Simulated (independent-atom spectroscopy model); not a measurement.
Peak areas are calculated for a homogeneous solid (computed cross sections, dipole angular factors, TPP-2M paths, tabulated binding energies of the elements, no chemical shifts). The TPP-2M gap parameter is set to 0, which shortens the paths if the solid is an insulator. Listed are full shells bound by more than 14 eV, with kinetic energy above 150 eV and area above 1 % of the strongest (a doublet is listed only if both partners pass the cuts on binding and kinetic energy, and then whole if its stronger partner passes 1 %); Auger lines and the 2s levels of N, O and F are left out, and shallow levels are bands in real solids. Conditions: photon energy 1253.6 eV, 60° between source and analyser; density 2.393 g/cm³.

Q: Every element of the compound shows at least one peak. Which elements are present, and in what ratio?

| binding energy (eV) | relative intensity |
| --- | --- |
| 28.3 | 8.5 |
| 51.1 | 4.9 |
| 398.7 | 42.5 |
| 403.6 | 21.7 |
| 498.0 | 24.2 |
| 685.4 | 100.0 |

In this model the signal per atom, relative to the largest, is 1.00 for the peak at 398.7, 0.784 for the peak at 685.4.

A: ScF₃. Assignments: 28.3 Sc 3p, 51.1 Sc 3s, 398.7 Sc 2p3/2, 403.6 Sc 2p1/2, 498.0 Sc 2s, 685.4 F 1s. Intensity over signal per atom gives Sc 42.5/1.00 ≈ 43, F 100.0/0.784 ≈ 130, in the ratio 1 : 3.
